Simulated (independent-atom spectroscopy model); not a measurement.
# Neutron scattering length density of BaSrDyBiO₆

Material: BaSrDyBiO₆, density 7.097 g/cm³ (from a DFT-relaxed cell). Computed from tabulated neutron scattering lengths and cross sections; absorption goes as the wavelength, and magnetic scattering is left out. The compound holds a resonant absorber, so the scattering length and the 1/v rule are uncertain.

Wavelength 6 Å.

* Scattering length density: 4.47 × 10⁻⁶ Å⁻²
* Absorption coefficient: 20.5 cm⁻¹
* Incoherent coefficient: 0.337 cm⁻¹
* N × coherent cross section (no crystal structure): 0.493 cm⁻¹
* 1/e length, absorption and incoherent: 0.479 mm
* X-ray scattering length density at Cu Kα (rₑNΣf₁, Henke): 48.1 × 10⁻⁶ Å⁻²
